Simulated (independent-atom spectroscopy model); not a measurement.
# X-ray reflectivity of SiO₂ / NiO / BN / LiNbO₃ / GaAs

Model calculation of the specular X-ray reflectivity by Parratt recursion with Névot-Croce roughness and Henke factors; no beam divergence or background; θ is the grazing angle of incidence, not 2θ. Photon energy 8047.8 eV; layers from the top.

```tsv
layer	density (g/cm³)	thickness (nm)	roughness of its top (nm)
SiO₂	1.93	7.93	0.95
NiO	6.65	7.12	0.63
BN	1.84	15.5	0.24
LiNbO₃	4.42	3.06	0.94
GaAs	5.32	substrate	0.63
```

(θ (°), log₁₀ R): (0.080, 0.00), (0.110, -0.01), (0.140, -0.01), (0.170, -0.01), (0.200, -0.01), (0.230, -0.02), (0.260, -0.06), (0.290, -0.04), (0.320, -0.22), (0.350, -0.78), (0.380, -0.96), (0.410, -0.85), (0.440, -0.83), (0.470, -0.91), (0.500, -1.11), (0.530, -1.42), (0.560, -1.76), (0.590, -1.99), (0.620, -2.18), (0.650, -2.52), (0.680, -3.26), (0.710, -3.59), (0.740, -2.93), (0.770, -2.72), (0.800, -2.71), (0.830, -2.81), (0.860, -2.94), (0.890, -3.03), (0.920, -3.01), (0.950, -2.90), (0.980, -2.80), (1.010, -2.75), (1.040, -2.80), (1.070, -2.93), (1.100, -3.16), (1.130, -3.44), (1.160, -3.70), (1.190, -3.89), (1.220, -4.09), (1.250, -4.27), (1.280, -4.24), (1.310, -4.09), (1.340, -4.01), (1.370, -4.01), (1.400, -4.07), (1.430, -4.12), (1.460, -4.09), (1.490, -3.99), (1.520, -3.89), (1.550, -3.84)

The reflectivity stays below one half from 0.35° on. Away from its ends the grid shows 5 minima deeper than 0.02 in log₁₀ R, and log₁₀ R is -3.8 at 1.55°.
